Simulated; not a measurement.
Here is the system:

TiS2:
```cif
data_S2Ti
_chemical_formula_sum 'Ti1 S2'
_space_group_name_H-M_alt 'P-3m1'
_space_group_IT_number 164
_space_group_name_Hall '-P 3 2"'
_cell_length_a 3.31487
_cell_length_b 3.31487
_cell_length_c 5.44224
_cell_angle_alpha 90.000
_cell_angle_beta 90.000
_cell_angle_gamma 120.000
loop_
_atom_site_label
_atom_site_type_symbol
_atom_site_symmetry_multiplicity
_atom_site_Wyckoff_symbol
_atom_site_fract_x
_atom_site_fract_y
_atom_site_fract_z
_atom_site_occupancy
Ti1 Ti 1 a 0.00000 0.00000 0.00000 1
S1 S 2 d 0.33333 0.66667 0.26112 1
```

This is the LDA-relaxed structure.

Task: All from LDA (plane waves, PAW), unless another level is named. Estimate the electronic character.

Result: metallic (no gap).

Task: Predict the formation energy from the elements (no fitted shifts).

Result: -1.40 eV/atom.

Task: Predict the density of states at the Fermi level.

Result: 0.20 states/eV per atom (mean over ±0.08 eV).

The cell was relaxed with LDA under the symmetry of its start; phonons on a q-mesh show no instability. The run is not spin-polarised. A crystal of weakly bound layers computed without a dispersion correction: the cell and the soft elastic constants depend strongly on that. The references are the lowest solids computed at this level, not always the standard phases.

Potentials: the later of the program's two PAW sets.
